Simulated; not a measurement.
Here is the system:

Al₂Cu (space group Fm-3m)

```cif
data_Al2Cu
_chemical_formula_sum 'Al2 Cu1'
_space_group_name_H-M_alt 'P 1'
_space_group_IT_number 1
_cell_length_a 4.04942
_cell_length_b 4.04942
_cell_length_c 4.04942
_cell_angle_alpha 60.000
_cell_angle_beta 60.000
_cell_angle_gamma 60.000
loop_
_space_group_symop_operation_xyz
  'x, y, z'
loop_
_atom_site_label
_atom_site_type_symbol
_atom_site_fract_x
_atom_site_fract_y
_atom_site_fract_z
_atom_site_occupancy
Al1 Al 0.25000 0.25000 0.25000 1
Al2 Al 0.75000 0.75000 0.75000 1
Cu1 Cu 0.50000 0.50000 0.50000 1
```

The volume is varied about the relaxed value V₀ at fixed cell shape. Symmetry pins the atoms to their sites.

All values below come from PBEsol (plane waves to 420 eV, PAW, scalar-relativistic). k mesh 14×14×14 (Γ-centred), Fermi-Dirac smearing 0.05 eV. The energy includes the smearing's −TS. Stress and pressure are positive under compression. Al2Cu is run without spin polarisation. Al2Cu was relaxed with its symmetry unable to fall. The relaxation of Al2Cu began in I4/mmm and ended in this group. This structure of Al2Cu comes from the Materials Project and wasn't matched to a measured cell, so whether it has been observed is unchecked; the measured ambient cells at hand have space group No. 140. ΔE is measured from the relaxed starting cell.

The scan covers V/V₀ from 0.900 to 1.100 in 9 points.

Q: What is the fitted pressure derivative B₀′?

A: 4.4.

Q: What bulk modulus B₀ follows from a third-order Birch-Murnaghan fit?

A: 104 GPa.

(A scan under strain: stresses follow from slopes of the energy per volume, elastic moduli from its curvatures.)
